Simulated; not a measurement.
A starting guess for Os:

```xyz
2
Lattice="2.7400 0.0000 0.0000 -1.3700 2.3729 0.0000 0.0000 0.0000 4.3265" Properties=species:S:1:pos:R:3 pbc="T T T"
Os     0.0000     1.5819     3.2448
Os     1.3700     0.7910     1.0816
```

Question: What pressure does LDA in a plane-wave PAW code find here?

Answer: -11.1 GPa.

Question: Cell and atoms are relaxed under the start's symmetry. What changes?

Answer: The volume shrinks by 2.6 % and the energy changes by -13 meV/atom; space group P6_3/mmc. Structure at the end of this first relaxation, on a coarse k-mesh:
```xyz
2
Lattice="2.7171 0.0000 0.0000 -1.3586 2.3531 0.0000 0.0000 0.0000 4.2856" Properties=species:S:1:pos:R:3 pbc="T T T"
Os     0.0000     1.5687     3.2142
Os     1.3586     0.7844     1.0714
```

Symmetry was held in the LDA relaxation. The run is not spin-polarised. Scalar-relativistic: spin–orbit coupling is off unless named, which matters more the heavier the elements.

Potentials: the later of the program's two PAW sets.
